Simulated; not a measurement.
How far is this SnCl₂ from the hull?

Level of theory: DFT PBE, scalar-relativistic, plane waves, PAW. All cells share a 420 eV cutoff and Γ-centred k meshes spaced at most about 0.3 Å⁻¹ (2π included). No spin polarisation.

The zero of energy is the elements' standard structures at the same level (Cl₂ as a molecule); no fitted shifts are applied. The references include grey tin.

All energies are static (0 K, no zero-point motion). Weakly bound directions are ill-defined at this level, which has no dispersion term (P6mm, Pnma), and this can change margins and order among such cells.

The competitors are the elements and 3 reference phases of this chemical system (from databases or known types: SnCl, SnCl2, SnCl4), relaxed at the same level; other known phases may be missing.

The candidate was reached from: random cell.

```
Sn Cl
1.0
     5.19175    0.00000    0.00000
    -2.59588    4.49619    0.00000
     0.00000    0.00000    7.06303
Sn Cl
1 2
Direct
  0.00000 0.00000 0.55931
  0.33333 0.66667 0.56425
  0.66667 0.33333 0.56425
```

Problem. Is it stable, and against what?

Solution. Not the lowest form: another structure of the same formula lies lower. Its formation energy is -0.556 eV/atom. The lowest competing phase at this composition is this:

```csv
phase,space group,source,share of atoms,ΔE_f (eV/atom)
SnCl2,Pnma (No. 62),Materials Project,1.0000,-1.047
```

The candidate lies 0.49 eV/atom above this phase. The candidate matches no cell in the subsets of the Crystallography Open Database and the Materials Project at hand. A phase this far over the hull is unlikely to be made.
